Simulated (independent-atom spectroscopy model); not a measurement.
# X-ray reflectivity of GaAs / Al₂O₃

Model calculation of the specular X-ray reflectivity by Parratt recursion with Névot-Croce roughness and Henke factors; no beam divergence or background; θ is the grazing angle of incidence, not 2θ. Photon energy 10000 eV; layers from the top.

| layer | density (g/cm³) | thickness (nm) | roughness of its top (nm) |
| --- | --- | --- | --- |
| GaAs | 4.73 | 53.7 | 0.12 |
| Al₂O₃ | 3.95 | substrate | 0.52 |

```tsv
θ (°)	log₁₀ R
0.06	0.00
0.07	-0.01
0.08	-0.01
0.09	-0.01
0.1	-0.01
0.11	-0.01
0.12	-0.01
0.13	-0.01
0.14	-0.01
0.15	-0.02
0.16	-0.02
0.17	-0.02
0.18	-0.02
0.19	-0.03
0.2	-0.03
0.21	-0.04
0.22	-0.06
0.23	-0.18
0.24	-0.51
0.25	-0.73
0.26	-0.86
0.27	-1.02
0.28	-1.14
0.29	-1.22
0.3	-1.31
0.31	-1.42
0.32	-1.50
0.33	-1.56
0.34	-1.62
0.35	-1.70
0.36	-1.78
0.37	-1.84
0.38	-1.89
0.39	-1.93
0.4	-1.99
0.41	-2.06
0.42	-2.12
0.43	-2.16
0.44	-2.19
0.45	-2.23
```

The reflectivity stays below one half from 0.24° on. Away from its ends the grid shows no minima deeper than 0.02 in log₁₀ R, and log₁₀ R is -2.2 at 0.45°.
